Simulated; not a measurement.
AlN:
```cif
data_Al2N2
_chemical_formula_sum 'Al2 N2'
_space_group_name_H-M_alt 'P63mc'
_space_group_IT_number 186
_space_group_name_Hall 'P 6c -2c'
_cell_length_a 3.10480
_cell_length_b 3.10480
_cell_length_c 4.96831
_cell_angle_alpha 90.000
_cell_angle_beta 90.000
_cell_angle_gamma 120.000
loop_
_atom_site_label
_atom_site_type_symbol
_atom_site_symmetry_multiplicity
_atom_site_Wyckoff_symbol
_atom_site_fract_x
_atom_site_fract_y
_atom_site_fract_z
_atom_site_occupancy
Al1 Al 2 b 0.66667 0.33333 0.49900 1
N1 N 2 b 0.33333 0.66667 0.38100 1
```

Relaxed at zero pressure with DFT-HSE06 with PAW potentials.

**Question.** The volume is lowered by 9 % and shape and atoms relax at that volume. What pressure results, and how do the axes share the change?

**Answer.** 23.9 GPa; a -2.8 %, b -2.8 %, c -3.6 %; the energy rises by 64 meV/atom.

**Question.** The gap sampled on the k-mesh is 5.62 eV before. And after?

**Answer.** 6.48 eV.

**Question.** Give the new structure.

**Answer.** 
Space group P6₃mc (No. 186); a = b = 3.0172 Å, c = 4.7874 Å, α = β = 90.00°, γ = 120.00°

| atom | site | symmetry | x | y | z |
|---|---|---|---|---|---|
| Al | 2b | 3m. | 0.6667 | 0.3333 | 0.4977 |
| N | 2b | 3m. | 0.3333 | 0.6667 | 0.3823 |

The phase is kept; no other phase was compared at this pressure.

Space group P6_3mc (wurtzite). The cell was relaxed with HSE06 under the symmetry of its start.

Potentials: the earlier of the program's two PAW sets. The files were generated under PBE; for other functionals the program regenerates the frozen cores, and for LDA and PBEsol the local potential too.
